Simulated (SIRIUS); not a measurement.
Consider a self-consistent single point of BaTiO3 (Pm-3m, 5 atoms in the cell; from Materials Project mp-2998, changed as shown).

```xyz
5
Lattice="4.0878 0.0000 0.0000 0.0000 4.0878 0.0000 0.0000 0.0000 4.0878" Properties=species:S:1:pos:R:3 pbc="T T T"
Ba     2.0439     2.0439     2.0439
Ti     0.0000     0.0000     0.0000
O      2.0439     0.0000     0.0000
O      0.0000     2.0439     0.0000
O      0.0000     0.0000     2.0439
```

Level of theory: PBE, PseudoDojo 0.5 standard norm-conserving PBE (tails mended) pseudopotentials (plane waves; SIRIUS 7.12.0).

SIRIUS settings:

- parameters.ngridk = 8 8 8
- parameters.xc_functionals = [XC_GGA_X_PBE, XC_GGA_C_PBE]
- parameters.gk_cutoff = 9.165 1/bohr
- parameters.pw_cutoff = 18.331 1/bohr
- parameters.smearing = fermi_dirac
- parameters.smearing_width = 0.00183747 Ha
- potentials = PseudoDojo 0.5 standard norm-conserving PBE (tails mended) pseudopotentials
- parameters.electronic_structure_method = pseudopotential
- parameters.num_bands = 24
- parameters.num_mag_dims = 0
- parameters.num_dft_iter = 100
- parameters.energy_tol = 1e-07 Ha
- parameters.density_tol = 1e-06
- mixer.type = broyden2
- mixer.beta = 0.7
- mixer.use_hartree = false

Task: Estimate, at this level of theory: gap on the k-point mesh and pressure.

Result: The run gave:

- Gap on the k-point mesh: 1.69 eV
- Pressure: -7.74 GPa

Gaps are taken between levels on the mesh.

For comparison: a first run was changed to give this one (lattice scaled by 1.02), and from it to this one the free energy goes up by 17.6 meV/atom, the pressure goes from 1.00 to -7.74 GPa and the gap on the mesh goes from 1.819 to 1.689 eV.

The structure comes from a collection of computed structures, made at another level of theory; the collection holds predicted forms beside known ones.

Cost on one core: around 4 core-minutes (rough).

“Tails mended”: in these copies of the files the far tail of each local potential was reset to the Coulomb form.
